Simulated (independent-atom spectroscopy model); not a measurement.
# X-ray reflectivity of ZnSe / HfN / W / Si

Calculated: specular X-ray reflectivity by Parratt recursion with Névot-Croce roughness and Henke factors; no beam divergence or background; θ is the grazing angle of incidence, not 2θ. Photon energy 8047.8 eV; layers from the top.

```
layer  density (g/cm³)  thickness (nm)  roughness of its top (nm)
 ZnSe             4.51             5.7                       0.96
  HfN            13.05            2.39                       0.23
    W            16.72            5.63                        0.8
   Si             2.33       substrate                       0.73
```

(θ (°), log₁₀ R): (0.100, -0.01), (0.150, -0.02), (0.200, -0.02), (0.250, -0.03), (0.300, -0.05), (0.350, -0.09), (0.400, -0.15), (0.450, -0.28), (0.500, -0.46), (0.550, -0.65), (0.600, -0.87), (0.650, -1.18), (0.700, -1.71), (0.750, -2.83), (0.800, -2.95), (0.850, -2.28), (0.900, -2.16), (0.950, -2.25), (1.000, -2.47), (1.050, -2.82), (1.100, -3.29), (1.150, -3.98), (1.200, -4.74), (1.250, -4.01), (1.300, -3.57), (1.350, -3.34), (1.400, -3.24), (1.450, -3.24), (1.500, -3.33), (1.550, -3.51), (1.600, -3.76), (1.650, -4.07), (1.700, -4.32), (1.750, -4.33), (1.800, -4.21), (1.850, -4.11), (1.900, -4.07), (1.950, -4.08), (2.000, -4.14), (2.050, -4.24), (2.100, -4.37), (2.150, -4.52), (2.200, -4.65), (2.250, -4.73), (2.300, -4.76), (2.350, -4.75), (2.400, -4.74), (2.450, -4.75), (2.500, -4.79), (2.550, -4.84)

The reflectivity stays below one half from 0.5° on. Away from its ends the grid shows 3 minima deeper than 0.02 in log₁₀ R, and log₁₀ R is -4.8 at 2.55°.
